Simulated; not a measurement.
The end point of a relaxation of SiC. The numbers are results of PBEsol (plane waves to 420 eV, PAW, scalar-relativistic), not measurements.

```cif
data_CSi
_chemical_formula_sum 'Si1 C1'
_space_group_name_H-M_alt 'P 1'
_space_group_IT_number 1
_cell_length_a 2.85224
_cell_length_b 2.85224
_cell_length_c 2.85224
_cell_angle_alpha 60.000
_cell_angle_beta 60.000
_cell_angle_gamma 60.000
loop_
_space_group_symop_operation_xyz
  'x, y, z'
loop_
_atom_site_label
_atom_site_type_symbol
_atom_site_fract_x
_atom_site_fract_y
_atom_site_fract_z
_atom_site_occupancy
Si1 Si 0.00000 0.00000 0.00000 1
C1 C 0.50000 0.50000 0.50000 1
```

Problem. Determine the symmetry and give the standard cell with its independent sites.

Solution. Space group Fm-3m (No. 225); a = 4.0337 Å, b = 4.0337 Å, c = 4.0337 Å, α = 90.00°, β = 90.00°, γ = 90.00°

```
atom  site  symmetry       x       y       z
----  ----  --------  ------  ------  ------
Si      4a      m-3m  0.0000  0.0000  0.0000
C       4b      m-3m  0.5000  0.5000  0.5000
```

This is the rock salt type.

Problem. Give the shortest distances between elements (the closest pairs, up to four, under 3.6 Å).

Solution. C–Si 2.02 Å; Si–Si 2.85 Å; C–C 2.85 Å.

The volume per atom is 8.20 Å³ and the band gap is zero (metallic). The density of states at the Fermi level comes out as about 0.14 states/eV/atom (0.05 eV Fermi–Dirac broadening, 20×20×20 k-mesh).

No spin polarisation in the result.

The run could not lose the symmetry of its start; a randomly shaken copy of 4 atoms returns to this structure.

The relaxed structure has the type that SiC is known to take under pressure; here it was relaxed at zero pressure, from a generated start.
